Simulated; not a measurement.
Task: SnSe in space group Cmcm (No. 63; Sn on 4c, Se on 4c) is relaxed with PBE (plane waves, PAW). What lattice parameters of the conventional cell result?

Result: a = 3.971 Å, b = 11.823 Å, c = 6.151 Å.

Task: Give the free coordinates with the occupied sites.

Result: In one choice of origin and axes:

```tsv
atom	site	symmetry	x	y	z
Sn	4c	m2m	0.0000	0.1663	0.7500
Se	4c	m2m	0.0000	0.1733	0.2500
```

Task: Is it a metal or does it have a gap at this level?

Result: A gap of 0.82 eV, indirect.

This is a known high-temperature phase of the composition, computed here at zero pressure and temperature. The PBE relaxation kept the symmetry of its start; its stability against distortions is not shown here. A crystal of weakly bound layers computed without a dispersion correction: the cell and the soft elastic constants depend strongly on that. Spin–orbit coupling is left out wherever it is not named.

Potentials: the later of the program's two PAW sets.
